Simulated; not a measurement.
PbS:
```
PbS
1.0
    2.05600    -5.81317     0.00000
    2.05600     5.81317     0.00000
    0.00000     0.00000     4.26752
Pb S
2 2
Direct
  0.87325   0.12675   0.75000
  0.12675   0.87325   0.25000
  0.64070   0.35930   0.75000
  0.35930   0.64070   0.25000
```

Relaxed with PBE+D3(BJ).

Give the Bader charges and basin volumes of the independent atoms, PBE+D3(BJ) (plane waves, PAW).



```
atom  Bader charge (e)  Bader volume (Å³)
----  ----------------  -----------------
Pb1              +0.96               24.3
S3               -0.96               26.7
```

Space group Cmcm. The first step of the workflow began from a Materials Project structure, measured or hypothetical; the Crystallography Open Database copy checked does not list it. It is not the phase usual at ambient conditions (space group No. 225). Symmetry was held in the PBE+D3(BJ) relaxation; its stability against distortions is not shown here. Spin–orbit coupling is left out wherever it is not named.

Potentials: the later of the program's two PAW sets.
